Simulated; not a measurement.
BRu (CsCl type, space group No. 221) at seven volumes, PBEsol in a plane-wave PAW code, scaled uniformly. One row is withheld.

```
V (Å³/atom)  P (GPa)
-----------  -------
8.674          40.67
8.960          24.87
9.246          11.43
9.532           0.00
9.818              ?
10.104        -17.90
10.390        -24.78
```

Question: Fit the shown pressures and predict the withheld one.

Answer: P = (3/2)B₀(x^(7/2) − x^(5/2))[1 + (3/4)(B′ − 4)(x − 1)] with x = (V₀/V)^(2/3). Least squares on the six rows gives V₀ = 9.533 Å³/atom, B₀ = 349 GPa, B′ = 4.46. At V = 9.818, x = 0.9806 and P = -9.63 GPa. The run itself gave -9.70 GPa.

Space group Pm-3m (CsCl type). A made-up cell: these elements were put on the sites of a structure type; neither database checked (COD, Materials Project) lists it. Whether it is the stable phase at ambient conditions was not checked. Symmetry was held in the PBEsol relaxation; of distortions, only those at the zone centre were tested. No spin polarisation was allowed.

Potentials: the earlier of the program's two PAW sets. The files were generated under PBE; for other functionals the program regenerates the frozen cores, and for LDA and PBEsol the local potential too.
